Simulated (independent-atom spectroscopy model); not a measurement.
Simulated ion backscattering from a thin film (Rutherford cross sections with L'Ecuyer screening, mean atomic weights, no energy loss or resonances); ideal resolution, and atoms about as light as the ion give no peak. Conditions: 2 MeV ⁷Li ions, scattering angle 170°.

Question: Which composition gives this spectrum?

```csv
energy (keV),relative intensity
615,5.9
1678,100.0
```

In this model the signal per atom, relative to the largest, is 0.0293 for the peak at 615, 1.00 for the peak at 1678.

A. TbMg₃
B. Tb₂Mg
C. Tb₅Mg₂₄
D. TbMg₂

Answer: D. Assignments: 615 Mg, 1678 Tb. Intensity over signal per atom gives Mg 5.9/0.0293 ≈ 200, Tb 100.0/1.00 ≈ 100, in the ratio 2 : 1.
